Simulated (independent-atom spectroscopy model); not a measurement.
Simulated ion backscattering from a thin film (Rutherford cross sections with L'Ecuyer screening, mean atomic weights, no energy loss or resonances); ideal resolution, and atoms about as light as the ion give no peak. Conditions: 1 MeV ⁴He ions, scattering angle 165°.

Q: Which composition gives this spectrum?

| energy (keV) | relative intensity |
| --- | --- |
| 75 | 0.38 |
| 366 | 21.0 |
| 520 | 6.3 |
| 765 | 100.0 |

In this model the signal per atom, relative to the largest, is 0.00572 for the peak at 75, 0.0787 for the peak at 366, 0.190 for the peak at 520, 1.00 for the peak at 765.

A. Li₂MgCo₃O₈
B. LiMg₆CoO₈
C. Li₂Mg₂Co₃O₉
D. Li₄MgCo₃O₈

A: A. Assignments: 75 Li, 366 O, 520 Mg, 765 Co. Intensity over signal per atom gives Li 0.38/0.00572 ≈ 67, O 21.0/0.0787 ≈ 270, Mg 6.3/0.190 ≈ 33, Co 100.0/1.00 ≈ 100, in the ratio 2 : 8 : 1 : 3.
